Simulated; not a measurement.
# Stability checks on a candidate for PdPt3

The cell was found from a structure generator's guess, not taken from experiment.

These are results of DFT PBE, scalar-relativistic, plane waves, PAW, not measurements. Settings of the last relaxation (4-atom cell): 420 eV, 12×12×12 k points, Gaussian smearing of 0.10 eV, no spin polarisation.

```xyz
4
Lattice="0.0000 3.1541 3.1541 3.1541 0.0000 3.1541 3.1541 3.1541 0.0000" Properties=species:S:1:pos:R:3 pbc="T T T"
Pd    0.0000    0.0000    0.0000
Pt    3.1541    3.1541    3.1541
Pt    1.5770    1.5770    1.5770
Pt    4.7311    4.7311    4.7311
```

Formation energies are uncorrected and refer to the elements' standard structures at the same level.

Problem. These tests were run: energy against the elements; phonons on a 2×2×2 q mesh; elastic tensor. What do they show?

Solution.

| test | result |
| --- | --- |
| energy against the elements | +0.07 eV/atom |
| phonons on a 2×2×2 q mesh | imaginary modes down to 37i cm⁻¹ |
| elastic tensor | least eigenvalue -86 GPa |

It fails 3 tests: energy against the elements, phonons on a 2×2×2 q mesh and elastic tensor. So it isn't even a local minimum.

Spin–orbit coupling, which can matter for Pt, is left out. The run for the phonons used a 12×12×12 k mesh and Fermi–Dirac smearing of 0.15 eV. The run for the elastic tensor used a 12×12×12 k mesh and Fermi–Dirac smearing of 0.15 eV.

Wall-clock times, where recorded: PBE single point (2 runs, 4 atoms), 2.4 to 9.2 s each; PBE cell relaxation (4 atoms), 23 s; PBE elastic-constant run (4 atoms), 6.1 min; PBE phonon run, 30 min. They ran on one thread of Arm Neoverse V2. The times give a sense of scale, and aren't a controlled comparison. The hosts were shared, so the times are rough. The program was a development build.
